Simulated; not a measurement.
NbB:
```yaml
crystal:
  lattice:
    - [2.85452, 0.00000, 0.00000]
    - [0.00000, 2.85452, 0.00000]
    - [0.00000, 0.00000, 2.85452]
  atoms:
    - { symbol: Nb, position: [0.00000, 0.00000, 0.00000] }
    - { symbol: B, position: [0.50000, 0.50000, 0.50000] }
```

Relaxed with PBEsol. Special points in fractions of this cell's reciprocal vectors: Γ (0.000, 0.000, 0.000); X (0.000, 0.500, 0.000); M (0.500, 0.500, 0.000); R (0.500, 0.500, 0.500).

Task: List the band energies nearest the Fermi level at these points for DFT-PBEsol with PAW potentials.

Result: In eV from the Fermi level; about four levels below and three above (degenerate sets whole), none deeper than 8.9 eV; … stands for higher levels left out; points with the same levels are listed once.

```tsv
k	below	above
Γ	-2.99 -2.99	2.86 2.86 2.86
X	-6.21 -1.92 -1.07 -1.07	4.22 5.76 …
M	-7.92 -1.97 -1.97 -1.72	1.35 1.35 4.21
R	-5.73 -5.73 -5.73 -2.48	6.25 6.25 …
```

Space group Pm-3m (CsCl type). A made-up cell: these elements were put on the sites of a structure type; neither database checked (COD, Materials Project) lists it. COD files the formula under space group No. 63. Its standing as an ambient phase is unchecked. Symmetry was held in the PBEsol relaxation. At this level the phase is mechanically unstable. The run is not spin-polarised. Spin–orbit coupling is left out wherever it is not named.

Potentials: the earlier of the program's two PAW sets. The files were generated under PBE; for other functionals the program regenerates the frozen cores, and for LDA and PBEsol the local potential too.
